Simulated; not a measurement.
Input:

Input:
```yaml
crystal:
  lattice:
    - [2.3546399754, 1.3594520237, 8.48634]
    - [-2.3546399754, 1.3594520237, 8.48634]
    - [0.0, -2.7189040473, 8.48634]
  atoms:
    - { symbol: Rb, position: [0.5, 0.5, 0.5] }
    - { symbol: Ce, position: [0.0, 0.0, 0.0] }
    - { symbol: Te, position: [0.735206, 0.735206, 0.735206] }
    - { symbol: Te, position: [0.264794, 0.264794, 0.264794] }
kpoints:
  mp_grid: { grid: [7, 7, 7] }
hamiltonian:
  xc: r2scan
  pseudopotentials: { kind: paw }
magnetization: { spin_polarized: true }
scf:
  occupations: { method: gaussian, width: 0.02 }
relax:
  f_tol: 0.01
  max_steps: 60
  cell: { stress_tol: 0.004 }
output: { eigenvalues: true, populations: true }
```

Output (shortened):

```
basis.fft_grid_basis auto: the FFT boxes are laid along the combinations [[1, 0, -1], [0, 1, -1], [0, 0, 1]] of the cell's own vectors, 4.709, 4.709 and 8.911 …
Ce: projections on atomic orbitals take those of the free atom [Kr 4d10] 4f1 5s2 5p6 5d1 6s2, of charge +0.00 (hamiltonian.pseudopotentials.projection_atoms) …
Pseudopotential: Rb, paw, valence charge 9
Pseudopotential: Ce, paw, valence charge 12
Pseudopotential: Te, paw, valence charge 16
Functional definition: r2SCAN
Crystal: 4 atoms, lattice volume = 162.990 Å³
Basis set: ecut = 500 eV, 4165 PW (Γ), FFT grids on a1−a3, a2−a3, a3, exchange–correlation on 144×144×288 points (64 copies of the dense FFT grid, shifted against one another)
Bands: 37, of which v1, the nominal top of the filled ones, is band 27 counted from 1 (26 counted from 0)
Symmetry: 12 space group operations
Space group: R-3m (ITA 166), of the structure as read, at distance tolerance 5.5e-5 Å
k-points: 44 of 343
Mixer restart at iter 1: flushing history
spin=Collinear: Kerker preconditioning applied to the charge; magnetization (m = ρ↑ − ρ↓) channel mixes plain (no charge-response kernel on spin).
Mixer restart at iter 6: flushing history
Mixer restart at iter 7: flushing history
Mixer restart at iter 17: flushing history
Mixer restart at iter 18: flushing history
Mixer restart at iter 19: flushing history
SCF 1 converged in 25 iterations: F = -23864.150468 eV  dr2 = 4.80e-8
relax step   1: F+E_penalty+E_count = -23864.15046822 eV  Δ(F+E_penalty+E_count) = +0.000e0 eV  max|allowed force component| = 3.794e-3 eV/Å  Δτ_max = 0.0000 Å  P = -0.022 GPa  Ω = 162.990 Å³  (25 SCF iters, dr2 threshold 1.00e-7 eV, accepted)
Crystal: 4 atoms, lattice volume = 162.874 Å³
Starting moments: …; this step starts from the density that it was given
spin=Collinear: Resta preconditioning applied to the charge; magnetization (m = ρ↑ − ρ↓) channel mixes plain (no charge-response kernel on spin).
SCF 2 converged in 7 iterations: F = -23864.150498 eV  dr2 = 7.89e-10
relax step   2: F+E_penalty+E_count = -23864.15049840 eV  Δ(F+E_penalty+E_count) = -3.018e-5 eV  max|allowed force component| = 8.013e-4 eV/Å  Δτ_max = 0.0011 Å  P = -0.008 GPa  Ω = 162.874 Å³  energy of the carried Pulay correction = +1.457e-5 eV  (7 SCF …
Crystal: 4 atoms, lattice volume = 162.813 Å³
spin=Collinear: Resta preconditioning applied to the charge; magnetization (m = ρ↑ − ρ↓) channel mixes plain (no charge-response kernel on spin).
SCF 3 converged in 7 iterations: F = -23864.150508 eV  dr2 = 1.96e-10
relax step   3: F+E_penalty+E_count = -23864.15050807 eV  Δ(F+E_penalty+E_count) = -9.671e-6 eV  max|allowed force component| = 7.605e-4 eV/Å  Δτ_max = 0.0003 Å  P = +0.002 GPa  Ω = 162.813 Å³  energy of the carried Pulay correction = +2.226e-5 eV  (7 SCF …
Crystal: 4 atoms, lattice volume = 162.813 Å³
spin=Collinear: Resta preconditioning applied to the charge; magnetization (m = ρ↑ − ρ↓) channel mixes plain (no charge-response kernel on spin).
SCF 4 converged in 10 iterations: F = -23864.150487 eV  dr2 = 2.07e-13
relax step   4: F+E_penalty+E_count = -23864.15048686 eV  Δ(F+E_penalty+E_count) = +2.121e-5 eV  max|allowed force component| = 7.547e-4 eV/Å  Δτ_max = 0.0000 Å  P = +0.002 GPa  Ω = 162.813 Å³  stress off target by 2.78e-3 GPa  SCF on the basis re-selected at …
the relaxation's final electronic state is not compared with the one that a single-point calculation of its input finds at the relaxed geometry …
SCF converged after 10 iterations
Stability not checked (another_mixer)
Magnetization: 1.0000 μB (27.0000 up, 26.0000 down)
Absolute magnetization: 1.1834 μB (∫|ρ↑−ρ↓|, with the PAW one-centre terms)
Spin contamination: 0.0132 ħ² per cell (⟨S²⟩ above its minimum at these occupations)
Per-site moments (μB) at R_I (Å): [(-0.002574001069784762, 1.5221614593876351), (1.0427204318786107, 1.332487110972894), (-0.02661255080952213, 1.332487110972894), (-0.026612550809522, 1.332487110972895)]
Free energy (F): -23864.150487 eV
Harris-Foulkes:  -23864.150487 eV  (|F-HF|=0.00e0)
Internal energy: -23864.150487 eV  (E = F + TS)
E sigma→0 (E₀):  -23864.150487 eV
Fermi energy:    7.167863 eV
--- Per-component energies (eV) ---
  E_band       = -746.152731
  E_kinetic    = 917.428712
  E_local      = -4398.124108  (includes V_loc(G=0)·N_el)
  E_nonlocal   = -480.076208
  E_hartree    = 2303.699495
  E_xc         = -571.888127
  E_vxc        = -647.734103  (∫ρ·V_xc dr)
  E_paw        = -17510.067890  (= ΣΔE_a)
  E_vpaw       = -781.173662  (= ΣTr[D̂ρ^β])
  E_aug_tail   = -0.000076  (compensation charges beyond the density's cutoff)
  E_vtau       = 36.127697  (kinetic-family band-sum trace: ∫τ·v_τ [+ j·A + Jᵃ·Aᵃ] dr)
  E_ewald      = -4125.627445
  E_core_change = 0.505160  (= ΣΔE_core)
  E_smearing   =  0.000000  (= −TS)
  E_closure    = 0.000000  (closes the sum)
  Σ components = -23864.150487   (vs F -23864.150487, Δ=0.00e0)
--- Forces (eV/Å), atoms counted from 1 ---
  atom   1  Rb     0.00000000     0.00000000     0.00000000
  atom   2  Ce     0.00000000     0.00000000     0.00000000
  atom   3  Te     0.00000000     0.00000000     0.00075470
  atom   4  Te     0.00000000     0.00000000    -0.00075470
  max |Σ_I F_I| component: 0.0 eV/Å
--- Stress (GPa, compression-positive) ---
        0.002780       0.000000       0.000000
        0.000000       0.002780       0.000000
        0.000000       0.000000       0.000135
  P = ⅓ Tr σ = 0.0019 GPa (0.019 kbar)
--- Band table (eV; the first three rows and the last of 88) ---
  k-point 0 ↑: bands = ["-29.8841", "-29.8841", "-29.8839", "-29.8839", "-29.8726", "-29.8724", "-29.8712", "-29.8712", "-29.8707", "-29.8707", "-28.9938", "-21.3151", "-11.4705", "-11.3421", "-11.3421", "-5.0228", "-4.8350", "-4.8350", "-4.1857", "-3.3369", …
  k-point 1 ↑: bands = ["-29.8856", "-29.8841", "-29.8839", "-29.8838", "-29.8725", "-29.8724", "-29.8712", "-29.8712", "-29.8708", "-29.8707", "-28.9908", "-21.3136", "-11.4593", "-11.3782", "-11.3485", "-4.9979", "-4.8951", "-4.8422", "-4.0436", "-3.4033", …
  k-point 2 ↑: bands = ["-29.8889", "-29.8841", "-29.8840", "-29.8837", "-29.8724", "-29.8723", "-29.8711", "-29.8710", "-29.8708", "-29.8705", "-28.9841", "-21.3103", "-11.4617", "-11.4292", "-11.3627", "-5.0107", "-4.9221", "-4.8584", "-3.7805", "-3.5208", …
  k-point 43 ↓: bands = ["-29.8896", "-29.8887", "-29.8885", "-29.8884", "-29.8773", "-29.8772", "-29.8763", "-29.8762", "-29.8758", "-29.8757", "-28.4721", "-21.3151", "-11.0702", "-10.9911", "-10.9583", "-5.0570", "-4.8882", "-4.8434", "-3.8304", "-3.6081", …
--- Relaxed structure (3 steps of the walk, 3 accepted, 1 SCFs on fresh bases) ---
  F+E_penalty+E_count = -23864.15048686 eV   max|allowed force component| = 7.547e-4 eV/Å   (the final SCF, on the basis selected at the relaxed cell)
  cell:  # Å, volume = 162.8134 Å³
    - [2.3537763007410044, 1.3589533808616414, 8.483384935852435]
    - [-2.3537763007410044, 1.3589533808616414, 8.483384935852435]
    - [0.0, -2.717906761673299, 8.48338493586044]
  atoms:
    - { symbol: Rb, position: [0.5, 0.5, 0.5000000000000001] }
    - { symbol: Ce, position: [0.0, 0.0, 0.0] }
    - { symbol: Te, position: [0.7352614844565953, 0.7352614844565953, 0.7352614844565954] }
    - { symbol: Te, position: [0.26473851554340455, 0.26473851554340455, 0.26473851554340455] }
--- Löwdin populations: 4 sites ---
  site symbol       q [e]    m [muB]
     0     Rb      8.3024    -0.0021
     1     Ce     11.4582     1.0877
     2     Te     16.5745    -0.0429
     3     Te     16.5745    -0.0429
  spilling = 0.001704 (of n_electrons = 53.000000)
```

Cost: around 5 core-minutes (rough) on shared cores.

The first step of the workflow began from a Materials Project structure, measured or hypothetical; the Crystallography Open Database files this formula in space group No. 166, but the cells were not matched. Its standing as an ambient phase is unchecked. The cell was relaxed with r²SCAN under the symmetry of its start; its stability against distortions is not shown here. The run started spin-polarised, from site moments left out of the input above, and ended ferromagnetic, the only order run, not a proven ground state. The cell computed holds one magnetic atom, so no antiferromagnetic order was within reach. The 4f shell is in the valence, and the state reached may lie above the lowest one. No Hubbard U is applied. Spin–orbit coupling is left out wherever it is not named.

Potentials: the later of the program's two PAW sets.

The program is a plane-wave DFT code.
